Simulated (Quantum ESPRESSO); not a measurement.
```yaml
crystal:
  lattice:
    - [2.87273, 1.65857, 2.35612]
    - [-2.87273, 1.65857, 2.35612]
    - [0.00000, -3.31714, 2.35612]
  atoms:
    - { symbol: Sc, position: [0.00000, 0.00000, 0.00000] }
    - { symbol: F, position: [0.50000, 0.99540, 0.00460] }
    - { symbol: F, position: [0.00460, 0.50000, 0.99540] }
    - { symbol: F, position: [0.99540, 0.00460, 0.50000] }
```
The cell was made here from a computed Materials Project entry: F2 and its equivalents moved by 0.04 Å along (-0.50, 0.87, 0.00), space group kept. The parent is ScF3 in R32; whether this form has been observed was not checked. Stability against distortions was not tested. The run has no spin polarisation.

A lattice sum over point charges, one formal value an element (Sc +3, F -1), with no Sternheimer factor, costs far less than a self-consistent run. Taken along the main axis of each site's self-consistent tensor, it gives:

```
site               V along that axis, point charges (a.u.)
-----------------  ---------------------------------------
F (atoms 2, 3, 4)                                    0.179
```

How do the values of the PAW reconstruction of the field gradient on a scalar-relativistic PBE ground state (a modified build of Quantum ESPRESSO, JTH datasets) compare?


```json
[
 {"site": "F", "Vzz, PAW (a.u.)": "0.667", "PAW over point charges": "3.7"}
]
```
  Cores are frozen. Against all-electron runs on small test molecules, this scheme's |Vzz| missed by −6 to +4 % (−29 % in KF) on F.
